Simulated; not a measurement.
ScF₃ (ReO3 type, Pm-3m) is relaxed with DFT-PBEsol with PAW potentials. What lattice parameters of the conventional cell result?

a = 4.020 Å.

Is it a metal or does it have a gap at this level?

A gap of 6.26 eV, indirect.

The workflow started from an entry of the Crystallography Open Database (COD, 300 K), which files this formula under 4 space groups. Its standing as an ambient phase is unchecked. The PBEsol relaxation kept the symmetry of its start; its stability against distortions is not shown here. The run is not spin-polarised.

Potentials: the later of the program's two PAW sets.
